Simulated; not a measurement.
AlN (rock salt), relaxed with PBE+D3(BJ) (plane waves, PAW): a = 4.034 Å, b = 4.034 Å, c = 4.034 Å, α = 90.00°, β = 90.00°, γ = 90.00°.

gap (eV): 4.69
ΔH_f (eV/atom): -1.34
B₀ by P(V) fit (GPa): 264
electron conductivity mass (mₑ): 0.39

The same phase is relaxed and computed with LDA in the same code. What are the cell and these values now?

a = b = c = 4.010 Å, α = β = γ = 90.00°.

- gap (eV): 4.71
- ΔH_f (eV/atom): -1.57
- B₀ by P(V) fit (GPa): 276
- electron conductivity mass (mₑ): 0.40

Not the usual ambient phase: AlN, rock salt. All cells were relaxed under the symmetry of their starts (and spin orders); stability against distortions was not tested throughout.

Potentials: the earlier of the program's two PAW sets. The files were generated under PBE; for other functionals the program regenerates the frozen cores, and for LDA and PBEsol the local potential too.

The program is a plane-wave DFT code.

Formation energies count from the lowest solids of the elements computed at the same level, not from gases.
